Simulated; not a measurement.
GaIr$_{3}$N:
```
CELL_PARAMETERS angstrom
      4.06464     0.00000     0.00000
      0.00000     4.06464     0.00000
      0.00000     0.00000     4.06464
ATOMIC_POSITIONS crystal
  Ga 0.00000 0.00000 0.00000
  Ir 0.00000 0.50000 0.50000
  Ir 0.50000 0.00000 0.50000
  Ir 0.50000 0.50000 0.00000
  N  0.50000 0.50000 0.50000
```
The run is spin-polarised and ferromagnetic, with a small moment of 0.45 μB per cell, mostly on Ir, that points down (↓ is the majority spin). The k-mesh is 10×10×10.

Relaxed with r²SCAN. Special points in fractions of this cell's reciprocal vectors: Γ (0.000, 0.000, 0.000); X (0.000, 0.500, 0.000); M (0.500, 0.500, 0.000); R (0.500, 0.500, 0.500).

List the band energies nearest the Fermi level at these points for plane-wave PAW r²SCAN.

In eV from the Fermi level; about four levels below and three above (degenerate sets whole), none deeper than 8.9 eV; points with the same levels are listed once.

```tsv
k	below	above
Γ ↑	-2.15 -2.15 -2.15 -1.87 -1.87	0.41 0.41 0.41
X ↑	-2.06 -1.37 -0.82 -0.82	0.41 1.25 2.30
M ↑	-1.92 -1.32 -0.91 -0.12	0.77 0.77 1.72
R ↑	-2.81 -2.81 -2.81 -1.43 -1.43	0.15 0.15 0.15
Γ ↓	-2.22 -2.22 -2.22 -1.91 -1.91	0.20 0.20 0.20
X ↓	-2.11 -1.49 -0.99 -0.99	0.21 1.21 2.22
M ↓	-2.10 -1.37 -0.96 -0.28	0.60 0.60 1.65
R ↓	-1.48 -1.48 -0.03 -0.03 -0.03	1.44 1.99 1.99 1.99
```

Space group Pm-3m (anti-perovskite). The start of the workflow was typed in or built on a structure type; neither database checked (COD, Materials Project) lists it. Its standing as an ambient phase is unchecked. The cell was relaxed with r²SCAN under the symmetry of its start; its stability against distortions is not shown here. Spin order of the final state: ferromagnetic, the only order run, not a proven ground state. The moment is not converged with the k-mesh: it is 1.14, 0.81 and 0.45 μB per cell on 6×6×6, 8×8×8 and 10×10×10 meshes, at nearly the same lattice constant. The splitting between ↑ and ↓ levels is therefore uncertain, and a denser mesh may leave the metal non-magnetic. The volume moved by 18 % from the start of the relaxation. Its formation energy is positive at this level, so the cell may be metastable or incomplete. Other orbital occupations within this spin state were not tried. No Hubbard U is applied. Scalar-relativistic: spin–orbit coupling is off unless named, which matters more the heavier the elements.

Potentials: the earlier of the program's two PAW sets. The files were generated under PBE; for other functionals the program regenerates the frozen cores, and for LDA and PBEsol the local potential too.
